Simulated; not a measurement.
BaF₂ (fluorite, Fm-3m) at seven volumes, PBE in a plane-wave PAW code, scaled uniformly. One row is withheld.

| V (Å³/atom) | P (GPa) | gap on the k-mesh (eV) |
|---|---|---|
| 18.481 | ? | ? |
| 19.090 | 3.87 | 7.01 |
| 19.700 | 1.77 | 6.87 |
| 20.309 | 0.00 | 6.73 |
| 20.918 | -1.48 | 6.60 |
| 21.527 | -2.74 | 6.47 |
| 22.137 | -3.79 | 6.35 |

Question: Fit the shown pressures and predict the withheld one.

Answer: P = (3/2)B₀(x^(7/2) − x^(5/2))[1 + (3/4)(B′ − 4)(x − 1)] with x = (V₀/V)^(2/3). Least squares on the six rows gives V₀ = 20.310 Å³/atom, B₀ = 53.9 GPa, B′ = 4.73. At V = 18.481, x = 1.0649 and P = 6.36 GPa. The run itself gave 6.37 GPa.

Question: Do the same for the gap.

Answer: A parabola in y = ln(V/V₀) gives E_g = 6.73 + (-4.5)y + (1)y² eV; at y = -0.0944 that is 7.16 eV. The run gave 7.15 eV.

The cell was relaxed with PBE under the symmetry of its start. Scalar-relativistic: spin–orbit coupling is off unless named, which matters more the heavier the elements.

Potentials: the later of the program's two PAW sets.
